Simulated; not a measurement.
CsSnBr$_{3}$:
```
CELL_PARAMETERS angstrom
      5.65415     0.00000     0.00000
      0.00000     5.65415     0.00000
      0.00000     0.00000     5.65415
ATOMIC_POSITIONS crystal
  Cs 0.00000 0.00000 0.00000
  Sn 0.50000 0.50000 0.50000
  Br 0.00000 0.50000 0.50000
  Br 0.50000 0.50000 0.00000
  Br 0.50000 0.00000 0.50000
```

Relaxed with LDA.

### Question
Decompose the optical modes at the zone centre into irreducible representations, and say which are infrared and Raman allowed.

### Answer
Point group m-3m: Γ_opt = 3T1u + T2u. Infrared: T1u. Raman: none.

### Question
Assign frequencies (DFPT, plane-wave PAW LDA).

### Answer
T1u 17, T2u 29, T1u 52, T1u 103 cm⁻¹.

Space group Pm-3m (cubic perovskite). Symmetry was held in the LDA relaxation; of distortions, only those at the zone centre were tested. As this level gives no gap, phonon frequencies hold no LO–TO term and depend on the k-mesh and smearing (Fermi–Dirac, 0.1 eV here). Spin–orbit coupling is left out wherever it is not named.

Potentials: the later of the program's two PAW sets.
